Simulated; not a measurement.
A starting guess for Cu:

```
CELL_PARAMETERS angstrom
      0.00000     1.80500     1.80500
      1.80500     0.00000     1.80500
      1.80500     1.80500     0.00000
ATOMIC_POSITIONS crystal
  Cu 0.00000 0.00000 0.00000
```

What pressure does PBEsol (plane waves, PAW) find here?

-5.8 GPa.

Cell and atoms are relaxed under the start's symmetry. What changes?

The volume shrinks by 3.8 % and the energy changes by -8 meV/atom; space group Fm-3m. Structure at the end of this first relaxation, on a 16×16×16 k-mesh:
```
CELL_PARAMETERS angstrom
      0.00000     1.78211     1.78211
      1.78211     0.00000     1.78211
      1.78211     1.78211     0.00000
ATOMIC_POSITIONS crystal
  Cu 0.00000 0.00000 0.00000
```

The PBEsol relaxation kept the symmetry of its start. The run is not spin-polarised.

Potentials: the later of the program's two PAW sets.
